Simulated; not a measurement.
**Is this LiCa3 structure stable?**

The structure comes from a generated guess, relaxed at this level; another structure or a mixture of phases may lie lower.

All numbers below come from DFT PBE, scalar-relativistic, plane waves, PAW. Settings of the last relaxation (4-atom cell): 420 eV, 10×10×10 k points, Gaussian smearing of 0.10 eV, no spin polarisation.

```
Li Ca
1.0
     0.00000    4.22477    4.22477
     4.22477    0.00000    4.22477
     4.22477    4.22477    0.00000
Li Ca
1 3
Cartesian
  0.0000 0.0000 0.0000
  4.2248 4.2248 4.2248
  2.1124 2.1124 2.1124
  6.3372 6.3372 6.3372
```

Formation energies are uncorrected and refer to the elements' standard structures at the same level.

Task: These tests were run: energy against the elements; phonons at Γ. What do they show?

Result:

| test | result |
| --- | --- |
| energy against the elements | +0.08 eV/atom |
| phonons at Γ | lowest optical mode 124 cm⁻¹ |

It fails one test: energy against the elements. It may still be a metastable minimum.

The run for the phonons used a 10×10×10 k mesh and Fermi–Dirac smearing of 0.15 eV.

Wall-clock times, where recorded: PBE single point (4 atoms), 1.9 s; PBE cell relaxation (2 runs, 4 atoms), 12 to 51 s each; PBE phonon run, 4.3 min. They ran on one thread of Arm Neoverse N1. The times give a sense of scale, and aren't a controlled comparison. The hosts were shared, so the times are rough. The program was a development build.
